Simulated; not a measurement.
# LuBi$_{2}$BrO$_{4}$, a database entry at a rescaled volume

```
Lu Bi O Br
1.0
     3.81782    0.00000    0.00000
     0.00000    3.81782    0.00000
     0.00000    0.00000    9.06543
Lu Bi O Br
1 2 4 1
Direct
  0.00000 0.00000 0.00000
  0.50000 0.50000 0.72930
  0.50000 0.50000 0.27070
  0.50000 0.00000 0.85400
  0.00000 0.50000 0.85400
  0.50000 0.00000 0.14600
  0.00000 0.50000 0.14600
  0.00000 0.00000 0.50000
```

Single point with PBE, no spin polarisation. Cutoff 420 eV, PAW datasets, 7×7×3 Γ-centred k mesh, fermi-dirac filling (width 0.055 eV).

(1) What is the character of the valence top and the conduction bottom?

(2) What does the stress say?

(3) Is it stable against the elements?

(4) Where is the largest force?

(5) What do density and ELF say about some of the short contacts?

(6) How is the charge shared?

(7) Is there a gap, and of what kind?

Origin: a database entry at a rescaled volume. Caveats: no spin-orbit coupling, which can shift this gap by tenths of an eV.

Results:

(1) Within 0.7 eV of the edges, the states project mainly on O p (66 %) below the gap and on Bi p (65 %) above it.

(2) The pressure is 6.4 GPa (compression positive), so with the atoms held at these fractions the cell would first expand.

(3) -1.92 eV an atom against the elements' usual phases (free molecules for gases, crystals otherwise, with no correction for O₂ or N₂), so it is bound against them; other compounds may still compete. Relaxing would lower it.

(4) The largest is on Bi2 (and as large on other atoms): 0.36 eV/Å, components (0.00, 0.00, -0.36). It makes 121° with the line to a nearest neighbour, O4 at 2.22 Å.

(5) Bi–O at 2.22 Å: least valence density 0.57 e/Å³ and ELF 0.25 there. Lu–O at 2.32 Å: least valence density 0.38 e/Å³ and ELF 0.14 there. Br–Bi at 3.41 Å: least valence density 0.11 e/Å³ and ELF 0.12 there, a closed-shell (ionic or weak) contact. These are pseudo-fields; inside the PAW spheres they differ from the all-electron ones.

(6) Bader charges in e: Lu +2.20, Bi +1.77, Br -0.69, O -1.26. In the mean Lu gives up most and O takes most.

(7) The gap is 1.41 eV, indirect (the least direct gap found is 1.68 eV). A semilocal functional usually gives too small a gap.

The run behind this (8 atoms in its input) needed 56 s on one thread (processor not recorded). The program was a development build.
